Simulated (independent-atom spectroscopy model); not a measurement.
**H₂SO₄: neutron scattering length density**

Material: H₂SO₄, density 2.185 g/cm³ (from a DFT-relaxed cell). Computed from tabulated neutron scattering lengths and cross sections; absorption goes as the wavelength, and magnetic scattering is left out.

Wavelength 1 Å, hydrogen as deuterium at the same cell volume (the density given is that of the natural compound).

| Property | Result |
| --- | --- |
| Scattering length density | 5.29 × 10⁻⁶ Å⁻² |
| Critical q | 0.0163 Å⁻¹ |
| Absorption coefficient | 0.00397 cm⁻¹ |
| Incoherent coefficient | 0.0551 cm⁻¹ |
| N × coherent cross section (no crystal structure) | 0.391 cm⁻¹ |
| 1/e length, absorption and incoherent | 169 mm |
| X-ray scattering length density at Cu Kα (rₑNΣf₁, Henke) | 19.1 × 10⁻⁶ Å⁻² |
